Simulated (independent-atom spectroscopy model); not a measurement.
# LaTl₉Te₆: ion backscattering

Material: LaTl₉Te₆, density 8.279 g/cm³ (from a DFT-relaxed cell). Calculated for a thin film: kinematic factor at the mean atomic weight, Rutherford cross section in the laboratory frame with L'Ecuyer screening, area = atoms × cross section. Energy loss, isotope splitting and nuclear resonances are left out, resolution is ideal, and atoms about as light as the ion give no peak.

Conditions: 2 MeV ⁷Li ions, scattering angle 150°.

```
energy (keV)  assignment  relative intensity  kinematic factor  cross section (b/sr)
        1629          Te                27.7            0.8143                  8.87
        1656          La                 5.5            0.8281                  10.7
        1759          Tl               100.0            0.8797                  21.3
```

Problem. How do the shares of the listed intensity compare with the atomic fractions?

Solution. Tl: 75.0 % of the intensity, 56.2 % of the atoms; Te: 20.8 % of the intensity, 37.5 % of the atoms; La: 4.2 % of the intensity, 6.2 % of the atoms. The Rutherford cross section grows roughly as Z².
